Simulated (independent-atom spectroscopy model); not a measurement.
## X-ray reflectivity of Be / Zr / Ta / MgO

Simulated: specular X-ray reflectivity by Parratt recursion with Névot-Croce roughness and Henke factors; no beam divergence or background; θ is the grazing angle of incidence, not 2θ. Photon energy 10000 eV; layers from the top.

```tsv
layer	density (g/cm³)	thickness (nm)	roughness of its top (nm)
Be	1.71	10.9	0.48
Zr	6.01	47.1	0.15
Ta	14.85	35.4	0.93
MgO	3.58	substrate	0.84
```

```csv
θ (°),log₁₀ R
0.06,0.00
0.07,0.00
0.08,0.00
0.09,0.00
0.1,0.00
0.11,0.00
0.12,0.00
0.13,0.00
0.14,-0.01
0.15,-0.01
0.16,-0.01
0.17,-0.01
0.18,-0.02
0.19,-0.02
0.2,-0.03
0.21,-0.04
0.22,-0.05
0.23,-0.07
0.24,-0.10
0.25,-0.13
0.26,-0.19
0.27,-0.46
0.28,-0.54
0.29,-0.53
0.3,-3.19
0.31,-0.59
0.32,-0.49
0.33,-0.91
0.34,-1.35
0.35,-0.66
0.36,-0.62
0.37,-0.97
0.38,-1.90
0.39,-1.24
0.4,-0.99
0.41,-1.10
0.42,-1.50
0.43,-2.43
0.44,-2.04
0.45,-1.56
0.46,-1.52
0.47,-1.73
0.48,-2.10
0.49,-2.63
0.5,-2.65
0.51,-2.15
0.52,-1.96
0.53,-2.02
0.54,-2.25
0.55,-2.54
```

The reflectivity stays below one half from 0.27° on. Away from its ends the grid shows 5 minima deeper than 0.02 in log₁₀ R, and log₁₀ R is -2.5 at 0.55°. Above the critical angle this step would barely resolve the fastest fringes.
